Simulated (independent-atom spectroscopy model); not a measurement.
Model calculation of the refractive index n = 1 − δ + i β from Henke atomic scattering factors, independent atoms; the tables cover 30 eV to 30 keV.

The intended calculation: CaLa₂MoO₆, density 5.779 g/cm³, photon energy 1253.6 eV.

Problem. This was typed. What does the program do?

```yaml
formula: Ca6LaMo2O
density: 5.779   # g/cm3
photon_energy: 1253.6   # eV
```

Solution. It runs and returns δ = 6.140e-04, β = 1.700e-04. The atom counts were typed in reverse order, Ca₆LaMo₂O for CaLa₂MoO₆. The sound input gives δ = 5.448e-04 and β = 2.196e-04.
